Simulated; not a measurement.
InGa2As3 and its competing phases

All numbers below come from an electronic-structure code, DFT PBE, scalar-relativistic, plane waves, PAW. All cells share a 420 eV cutoff and Γ-centred k meshes spaced at most about 0.3 Å⁻¹ (about 0.25 or finer for metals, 2π included). No spin polarisation.

Energies over the elements count from the elements' standard structures at the same level, with no fitted energy shifts.

All energies are static (0 K, no zero-point motion). For metals, differences of a few meV/atom aren't resolved. The reference form of As is held partly by dispersion forces, which this level lacks.

The competitors are the elements and 9 reference phases of this chemical system (from databases or known types, among them Ga3As, GaAs, In2GaAs3, In3As, In3Ga, InAs, InGa, InGa3), relaxed at the same level; other known phases may be missing.

The candidate was reached from: In and Ga ordered on wurtzite sites.

```
In Ga As
1.0
     6.22940   -3.59763    0.00000
     6.22940    3.59763    0.00000
     0.00000    0.00000    6.82824
In Ga As
2 4 6
Direct
  0.32855 0.67145 0.00071
  0.67145 0.32855 0.50071
  0.00564 0.33289 0.00012
  0.66711 0.99435 0.00012
  0.99435 0.66711 0.50012
  0.33289 0.00564 0.50012
  0.01737 0.33400 0.36702
  0.31513 0.68487 0.39150
  0.66600 0.98263 0.36702
  0.68487 0.31513 0.89150
  0.98263 0.66600 0.86702
  0.33400 0.01737 0.86702
```

Question: Into what would it decompose?

Answer: Its formation energy is -0.300 eV/atom. The lowest competing mixture at this composition is this:

```json
{"phase": "GaAs", "space group": "F-43m (No. 216)", "source": "COD", "share of atoms": "0.6667", "ΔE_f (eV/atom)": "-0.352"}
{"phase": "InAs", "space group": "F-43m (No. 216)", "source": "COD", "share of atoms": "0.3333", "ΔE_f (eV/atom)": "-0.244"}
```

The mixture lies at -0.316 eV/atom, and the candidate lies 16 meV/atom above it. The candidate matches no cell in the subsets of the Crystallography Open Database and the Materials Project at hand. That margin is within the range where metastable phases are often made. Whether it is a true minimum wasn't tested by phonons.
